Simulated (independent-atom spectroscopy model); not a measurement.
Model calculation of the specular X-ray reflectivity by Parratt recursion with Névot-Croce roughness and Henke factors; no beam divergence or background; θ is the grazing angle of incidence, not 2θ. Photon energy 10000 eV (λ = 1.2398 Å).

Problem. A film of GaAs lies on Si (density 2.33 g/cm³, roughness 0.2 nm). What thickness, density and surface roughness give this curve?

(θ (°), log₁₀ R): (0.100, -0.01), (0.150, -0.02), (0.200, -0.12), (0.250, -0.45), (0.300, -1.18), (0.350, -2.21), (0.400, -1.95), (0.450, -1.95), (0.500, -2.28), (0.550, -2.94), (0.600, -3.11), (0.650, -2.81), (0.700, -2.82), (0.750, -3.11), (0.800, -3.69), (0.850, -3.76), (0.900, -3.44), (0.950, -3.40), (1.000, -3.64), (1.050, -4.16), (1.100, -4.31), (1.150, -3.95), (1.200, -3.86), (1.250, -4.04), (1.300, -4.50), (1.350, -4.80), (1.400, -4.40), (1.450, -4.25), (1.500, -4.36), (1.550, -4.77), (1.600, -5.21), (1.650, -4.83), (1.700, -4.60), (1.750, -4.66), (1.800, -4.99), (1.850, -5.52), (1.900, -5.24), (1.950, -4.94), (2.000, -4.93), (2.050, -5.20)

Solution. The curve was made with thickness 13.5 nm, density 4.76 g/cm³ and roughness 0.23 nm. In a fit the fringe spacing fixes the thickness, the fringe contrast, and the critical angle where the film's is the higher one, the density, and the decay at high angle the roughness. Three successive clear minima on this grid, from 1.35° to 1.85°, give λ/(2Δsin θ) ≈ 14 nm without a refraction correction.
